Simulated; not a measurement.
One stationary structure of Hf. Space group P6₃/mmc (No. 194), hcp (Mg type). Method: PBEsol (plane waves to 420 eV, PAW, scalar-relativistic).

Space group P6₃/mmc (No. 194); a = 3.1591 Å, b = 3.1591 Å, c = 4.9999 Å, α = 90.00°, β = 90.00°, γ = 120.00°

| atom | site | symmetry | x | y | z |
|---|---|---|---|---|---|
| Hf | 2c | -6m2 | 0.3333 | 0.6667 | 0.2500 |

For Hf, the volume per atom is 21.61 Å³, the band gap is no gap (metallic) and the density of states at the Fermi level is about 0.70 states/eV/atom (0.05 eV Fermi–Dirac broadening, 17×17×9 k-mesh). The shortest distances is Hf–Hf 3.09 Å. The k-mesh is 17×17×9.

No spin polarisation in the result.

The run could not lose the symmetry of its start.
